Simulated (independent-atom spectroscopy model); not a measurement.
Model calculation of the specular X-ray reflectivity by Parratt recursion with Névot-Croce roughness and Henke factors; no beam divergence or background; θ is the grazing angle of incidence, not 2θ. Photon energy 8047.8 eV (λ = 1.5406 Å).

Q: A film of Hf lies on GaN (density 6.15 g/cm³, roughness 0.86 nm). What thickness, density and surface roughness give this curve?

```tsv
θ (°)	log₁₀ R
0.1	-0.02
0.15	-0.02
0.2	-0.03
0.25	-0.05
0.3	-0.06
0.35	-0.10
0.4	-0.17
0.45	-0.33
0.5	-0.67
0.55	-1.29
0.6	-1.72
0.65	-1.58
0.7	-1.57
0.75	-1.73
0.8	-2.03
0.85	-2.39
0.9	-2.53
0.95	-2.45
1	-2.40
1.05	-2.46
1.1	-2.61
1.15	-2.82
1.2	-3.00
1.25	-3.06
1.3	-3.03
1.35	-3.02
1.4	-3.07
1.45	-3.17
1.5	-3.30
1.55	-3.41
1.6	-3.47
1.65	-3.48
1.7	-3.50
1.75	-3.53
1.8	-3.60
1.85	-3.68
1.9	-3.75
1.95	-3.80
2	-3.83
2.05	-3.86
2.1	-3.90
2.15	-3.94
2.2	-3.99
2.25	-4.04
2.3	-4.09
2.35	-4.13
2.4	-4.16
2.45	-4.20
2.5	-4.23
2.55	-4.27
2.6	-4.31
2.65	-4.35
2.7	-4.38
2.75	-4.42
2.8	-4.45
2.85	-4.48
2.9	-4.52
2.95	-4.55
3	-4.58
3.05	-4.61
```

A: The curve was made with thickness 11.7 nm, density 12.79 g/cm³ and roughness 0.1 nm. In a fit the fringe spacing fixes the thickness, the fringe contrast, and the critical angle where the film's is the higher one, the density, and the decay at high angle the roughness. Three successive clear minima on this grid, from 0.6° to 1.25°, give λ/(2Δsin θ) ≈ 14 nm without a refraction correction.
